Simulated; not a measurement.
Input:

K$_{2}$S:
```
K2S
1.0
    0.00000     3.71015     3.71015
    3.71015     0.00000     3.71015
    3.71015     3.71015     0.00000
K S
2 1
Direct
  0.25000   0.25000   0.25000
  0.75000   0.75000   0.75000
  0.00000   0.00000   0.00000
```

This is the HSE06-relaxed structure.

Question: All from HSE06 in a plane-wave PAW code, unless another level is named. Predict the band gap.

Answer: 3.29 eV (indirect).

Question: Give the smallest direct gap on the standard path.

Answer: 3.47 eV.

Question: Give the valence-band maximum.

Answer: at X.

Question: What about the conduction-band minimum?

Answer: at Γ.

Space group Fm-3m (anti-fluorite). The cell was relaxed with HSE06 under the symmetry of its start. The hybrid was solved on a coarse mesh, the path and, where they were found, the r²SCAN edge points; its band edges are the extreme levels among these.

Potentials: the later of the program's two PAW sets.
